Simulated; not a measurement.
A run. Input:

Input:
```yaml
crystal:
  lattice:
    - [0.0, 2.9729868585, 2.9729868585]
    - [2.9729868585, 0.0, 2.9729868585]
    - [2.9729868585, 2.9729868585, 0.0]
  atoms:
    - { symbol: Al, position: [0.25, 0.25, 0.25] }
    - { symbol: Al, position: [0.75, 0.75, 0.75] }
    - { symbol: Pt, position: [0.0, 0.0, 0.0] }
kpoints:
  mp_grid: { grid: [12, 12, 12] }
  band_path:
    path:
      - [[0.0, 0.0, 0.0], [0.5, 0.0, 0.5], [0.625, 0.25, 0.625]]  # Γ-X-U
      - [[0.375, 0.375, 0.75], [0.0, 0.0, 0.0], [0.5, 0.5, 0.5], [0.5, 0.25, 0.75], [0.5, 0.0, 0.5]]  # K-Γ-L-W-X
    npoints: 18
basis: { xc_grid: 2 }
hamiltonian:
  xc: pbe
  pseudopotentials: { kind: paw }
scf:
  n_extra_bands: 8
  convergence: { dr2_threshold: 0.0000000001 }
  occupations: { method: gaussian, width: 0.1 }
checkpoint: { write: metal.run }
output:
  forces: true
  stress: true
  eigenvalues: true
  cutoff_correction: 700 eV
  dos:
    e_range: [-15.0, 12.0]
    de: 0.05
    nscf_kmesh: { grid: [18, 18, 18] }
    projected: { site_lists: { cell: [Al, Pt] } }
```

Output (shortened):

```
Pseudopotential: Al, paw, valence charge 3
Pseudopotential: Pt, paw, valence charge 18
Functional definition: PBE
Crystal: 3 atoms, lattice volume = 52.554 Å³
Basis set: ecut = 420 eV, 965 PW (Γ), exchange–correlation on 60×60×60 points (8 copies of the dense FFT grid, shifted against one another)
Bands: 20, of which v1, the nominal top of the filled ones, is band 12 counted from 1 (11 counted from 0)
Symmetry: 48 space group operations
Space group: Fm-3m (ITA 225), of the structure as read, at distance tolerance 3.7e-5 Å
k-points: 72 of 1728
SCF iter   1: F=—  HF=-13600.671451 eV  |F-HF|=—  |Δ(HF+E_count)|=         —  Δρ=1.68e-3  dr2=1.18e-3  ethr=1.77e-3  ⟨swp⟩=5.2  Hψ=7247  notcnv=0  defer=12
preconditioner: auto → Kerker (q_TF=auto, 2.394 Å⁻¹)
SCF iter   2: F=—  HF=-13600.671792 eV  |F-HF|=—  |Δ(HF+E_count)|=   3.41e-4  Δρ=8.81e-4  dr2=2.82e-4  ethr=4.91e-6  ⟨swp⟩=2.1  Hψ=2430  notcnv=0  defer=31
SCF iter   3: F=—  HF=-13600.671865 eV  |F-HF|=—  |Δ(HF+E_count)|=   7.26e-5  Δρ=1.74e-4  dr2=1.53e-5  ethr=1.18e-6  ⟨swp⟩=2.3  Hψ=1808  notcnv=0  defer=31
SCF iter   4: F=—  HF=-13600.671825 eV  |F-HF|=—  |Δ(HF+E_count)|=   3.99e-5  Δρ=3.85e-5  dr2=9.04e-7  ethr=6.36e-8  ⟨swp⟩=2.4  Hψ=1753  notcnv=0  defer=31
SCF iter   5: F=—  HF=-13600.671824 eV  |F-HF|=—  |Δ(HF+E_count)|=   1.18e-6  Δρ=8.47e-6  dr2=5.56e-8  ethr=3.77e-9  ⟨swp⟩=2.3  Hψ=1746  notcnv=0  defer=31
SCF iter   6: F=—  HF=-13600.671824 eV  |F-HF|=—  |Δ(HF+E_count)|=   7.25e-9  Δρ=2.89e-6  dr2=8.23e-9  ethr=2.32e-10  ⟨swp⟩=2.4  Hψ=1821  notcnv=0  defer=31
SCF iter   7: F=—  HF=-13600.671824 eV  |F-HF|=—  |Δ(HF+E_count)|=   3.15e-9  Δρ=1.71e-6  dr2=2.00e-9  ethr=3.43e-11  ⟨swp⟩=2.0  Hψ=1819  notcnv=0  defer=31
SCF iter   8: F=-13600.671824 eV  HF=-13600.671824 eV  |F-HF|=5.64e-11  |Δ(HF+E_count)|=  2.36e-11  Δρ=2.81e-7  dr2=4.97e-11  ethr=1.00e-12  ⟨swp⟩=7.2  Hψ=7434  notcnv=0
SCF 1 converged in 8 iterations: F = -13600.671824 eV  dr2 = 4.97e-11
NSCF: frozen V_eff on 110 k-points
NSCF: frozen V_eff on 195 k-points
SCF converged after 8 iterations
Free energy (F): -13600.671824 eV
Harris-Foulkes:  -13600.671824 eV  (|F-HF|=5.64e-11)
Internal energy: -13600.665978 eV  (E = F + TS)
E sigma→0 (E₀):  -13600.668901 eV
Entropy (-TS):   -0.005846 eV (-1.949 meV/atom)
Estimated correction to a cutoff of 700 eV: -0.003234 eV
Fermi energy:    11.149833 eV
--- Per-component energies (eV) ---
  E_band       = -316.253215
  E_kinetic    = 685.962430
  E_local      = -2720.577471  (includes V_loc(G=0)·N_el)
  E_nonlocal   = 217.406222
  E_hartree    = 1080.394930
  E_xc         = -343.052452
  E_vxc        = -363.151195  (∫ρ·V_xc dr)
  E_paw        = -10388.625505  (= ΣΔE_a)
  E_vpaw       = -296.683253  (= ΣTr[D̂ρ^β])
  E_aug_tail   = 0.000185  (compensation charges beyond the density's cutoff)
  E_ewald      = -2132.174316
  E_smearing   = -0.005846  (= −TS)
  E_closure    = 0.000000  (closes the sum)
  Σ components = -13600.671824   (vs F -13600.671824, Δ=0.00e0)
  [band-id]    e_kinetic+e_local+e_nonlocal+2·e_hartree+e_vxc+e_vpaw+e_augmentation_tail = -316.253223   (vs E_band -316.253215, Δ=-7.63e-6)
--- Forces (eV/Å), atoms counted from 1 ---
  atom   1  Al     0.00000000     0.00000000     0.00000000
  atom   2  Al     0.00000000     0.00000000     0.00000000
  atom   3  Pt     0.00000000     0.00000000     0.00000000
  max |Σ_I F_I| component: 9.25e-18 eV/Å
--- Stress (GPa, compression-positive) ---
        0.011743       0.000000       0.000000
        0.000000       0.011743       0.000000
        0.000000       0.000000       0.011743
  P = ⅓ Tr σ = 0.0117 GPa (0.117 kbar)
--- Band table (eV; the first three rows and the last of 72) ---
  k-point 0: bands = ["-87.7025", "-41.9316", "-41.9316", "-41.9316", "1.0252", "6.1588", "6.1588", "6.1588", "7.4907", "7.4907", "13.9467", "14.9191", "14.9191", "14.9191", "16.4305", "16.4305", "16.4305", "17.3970", "17.3970", "17.3970"]
  k-point 1: bands = ["-87.7025", "-41.9318", "-41.9316", "-41.9316", "1.1197", "6.1005", "6.1906", "6.1906", "7.4794", "7.4794", "13.5556", "14.2158", "14.6315", "14.6315", "16.7529", "16.7529", "17.1057", "17.2066", "17.2066", "17.3703"]
  k-point 2: bands = ["-87.7025", "-41.9322", "-41.9317", "-41.9317", "1.3987", "5.9450", "6.2740", "6.2740", "7.4608", "7.4608", "11.8795", "14.0400", "14.0400", "14.4531", "16.8061", "16.8301", "16.8301", "17.4771", "17.4771", "17.9978"]
  k-point 71: bands = ["-87.7024", "-41.9332", "-41.9332", "-41.9325", "5.1843", "5.1843", "5.8050", "6.1344", "7.4022", "7.9148", "8.3746", "8.3746", "10.2459", "16.2349", "16.2349", "17.2631", "17.3411", "20.9673", "22.9645", "22.9645"]
```

Cost: very roughly 15 core-seconds on shared cores.

Symmetry was held in the PBE relaxation. No spin polarisation was allowed. Spin–orbit coupling is left out wherever it is not named.

Potentials: the later of the program's two PAW sets.

The program is a plane-wave DFT code.
